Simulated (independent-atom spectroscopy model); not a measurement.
**X-ray reflectivity of Si₃N₄ / GaAs**

Model calculation of the specular X-ray reflectivity by Parratt recursion with Névot-Croce roughness and Henke factors; no beam divergence or background; θ is the grazing angle of incidence, not 2θ. Photon energy 8047.8 eV; layers from the top.

```
layer  density (g/cm³)  thickness (nm)  roughness of its top (nm)
Si₃N₄             2.92            3.83                       0.51
 GaAs             5.32       substrate                       0.41
```

(θ (°), log₁₀ R): (0.100, -0.01), (0.150, -0.01), (0.200, -0.02), (0.250, -0.03), (0.300, -0.10), (0.350, -1.06), (0.400, -1.64), (0.450, -2.13), (0.500, -2.60), (0.550, -3.09), (0.600, -3.55), (0.650, -3.76), (0.700, -3.69), (0.750, -3.58), (0.800, -3.50), (0.850, -3.46), (0.900, -3.45), (0.950, -3.47), (1.000, -3.51), (1.050, -3.56), (1.100, -3.63), (1.150, -3.71), (1.200, -3.81), (1.250, -3.92), (1.300, -4.04), (1.350, -4.18), (1.400, -4.34), (1.450, -4.52), (1.500, -4.72), (1.550, -4.96), (1.600, -5.25), (1.650, -5.60), (1.700, -6.03), (1.750, -6.42), (1.800, -6.32), (1.850, -6.03), (1.900, -5.83), (1.950, -5.70), (2.000, -5.61), (2.050, -5.57)

The reflectivity stays below one half from 0.35° on. Away from its ends the grid shows 2 minima deeper than 0.02 in log₁₀ R, and log₁₀ R is -5.6 at 2.05°.
